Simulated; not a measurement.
BaGaSiH:
```
CELL_PARAMETERS angstrom
      4.27198     0.00000     0.00000
     -2.13599     3.69964     0.00000
      0.00000     0.00000     5.25690
ATOMIC_POSITIONS crystal
  Ba 0.00000 0.00000 0.00094
  Ga 0.66667 0.33333 0.54300
  Si 0.33333 0.66667 0.45768
  H  0.66667 0.33333 0.87208
```

Relaxed with r²SCAN. Special points in fractions of this cell's reciprocal vectors: Γ (0.000, 0.000, 0.000); M (0.500, 0.000, 0.000); K (0.333, 0.333, 0.000); A (0.000, 0.000, 0.500); L (0.500, 0.000, 0.500); H (0.333, 0.333, 0.500).

Question: List the band energies nearest the valence-band maximum at these points for r²SCAN with spin–orbit coupling in a plane-wave PAW code.

Answer: In eV from the valence-band maximum; about four levels below and three above (degenerate sets whole), none deeper than 8.9 eV; points with the same levels are listed once.

| k | below | above |
|---|---|---|
| Γ | -0.48 -0.48 -0.43 -0.43 | 1.02 1.02 3.55 3.55 |
| M | -1.40 -1.40 -0.52 -0.52 | 0.76 0.76 2.33 2.33 |
| K | -3.12 -3.11 -0.83 -0.83 | 1.35 1.41 3.03 |
| A | -0.07 -0.07 -0.03 -0.03 | 1.26 1.26 2.12 2.12 |
| L | -1.85 -1.85 -0.84 -0.84 | 1.92 1.92 3.63 3.63 |
| H | -2.62 -2.59 -0.56 -0.43 | 3.71 3.72 4.36 |

Space group P3m1. The workflow started from a Materials Project entry (that database holds measured and hypothetical structures alike); the Crystallography Open Database files this formula in space group No. 156, but the cells were not matched. Whether it is the stable phase at ambient conditions was not checked. The cell was relaxed with r²SCAN under the symmetry of its start; its stability against distortions is not shown here.

Potentials: the later of the program's two PAW sets.
